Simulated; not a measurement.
MnZn: do energies and stresses tell the same story?

Method: DFT PBEsol, scalar-relativistic, plane waves, PAW.

Plane waves to 420 eV, a k mesh through Γ of 14×14×14 on the computed 2-atom cell and Gaussian smearing (0.10 eV); collinear spin from starting moments 3.01 0 μB.

Relaxed cell: Pm-3m, a = 2.937 Å, b = 2.937 Å, c = 2.937 Å, α = 90.00°, β = 90.00°, γ = 90.00°, 2 atoms in the primitive cell. Whether it is the stable form of this composition wasn't checked.

Energies at zero smearing and pressures from the stress tensor, at volumes with shape and atoms relaxed:
```
V (Å³/atom) E − E(first) (meV/atom) P (GPa)
     11.144                     0.00    24.22
     11.524                   -48.47    16.67
     11.904                   -80.14    10.15
     12.283                   -97.64     4.69
     12.663                  -103.20     0.02
     13.043                   -98.49    -3.86
     13.423                   -85.80    -6.64
     13.930                   -59.93    -9.59
```

Question: Check P = −dE/dV between neighbouring volumes, and get the bulk modulus from the pressures alone.

Answer: With 1 eV/Å³ = 160.2 GPa:
```
middle V (Å³/atom)  −ΔE/ΔV (GPa) mean P (GPa)
            11.334        20.440        20.445
            11.714        13.358        13.412
            12.093         7.378         7.420
            12.473         2.346         2.356
            12.853        -1.984        -1.918
            13.233        -5.352        -5.250
            13.676        -8.185        -8.117
```

The two differ by 0.10 GPa at most. The largest site moment goes from 2.46 to 3.01 μB along the series, which bends P(V). Around V = 12.663 Å³/atom, the two neighbours give B = −V ΔP/ΔV = 12.663 × 8.55 / 0.760 = 142.5 GPa, against B0 = 135.8 GPa from the Birch–Murnaghan fit of the energies.

Only parallel moments were tried here.

Only this magnetic start was tried.

Cost: 9 of the runs behind this (inputs of 2 atoms) needed 3.9 to 28 s of wall time each (median 4.1 s), on one thread of AMD EPYC 9R45 (Zen 5) or Arm Neoverse V1. Among them: PBEsol single point (7 runs), 3.9 to 4.6 s each; PBEsol cell relaxation, 28 s. Launch command of the longest: `dft run input.yaml --threads 1 --pin off --max-ram 3072MiB --backend cpu --events-out ev --progress --plain --runs-dir out`. The times give a sense of scale, and aren't a controlled comparison. The hosts were shared, so the times are rough. The program was a development build.
